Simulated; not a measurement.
Crystals of one structure type (rock salt) and one family of elements, relaxed and computed with DFT-LDA with PAW potentials.

| crystal | V (Å³/atom) | K_Hill (GPa) |
|---|---|---|
| ScBi | 25.34 | 69.7 |
| LuSb | 26.05 | 72.9 |
| YSb | 27.82 | 69.8 |
| LuBi | 27.84 | 66.0 |
| LaAs | 27.87 | 75.2 |
| LaSb | 32.78 | ? |
| LaBi | 34.36 | 56.4 |

Problem. Fit a straight line to ln K against ln V and predict the withheld value.

Solution. Least squares on the 6 shown rows: ln K = -0.81 × ln V + (6.921), with a scatter of 5 %. For LaSb this gives 60.0. The run itself gave 60.7, within the scatter.

Standing as an ambient phase not checked: ScBi, rock salt; LuSb, rock salt; YSb, rock salt; LuBi, rock salt; LaAs, rock salt; LaSb, rock salt; LaBi, rock salt. All cells were relaxed under the symmetry of their starts (and spin orders); stability against distortions was not tested throughout. Rows with no word on spin ran without spin polarisation. Scalar-relativistic: spin–orbit coupling is off unless named, which matters more the heavier the elements.

Potentials: the later of the program's two PAW sets.
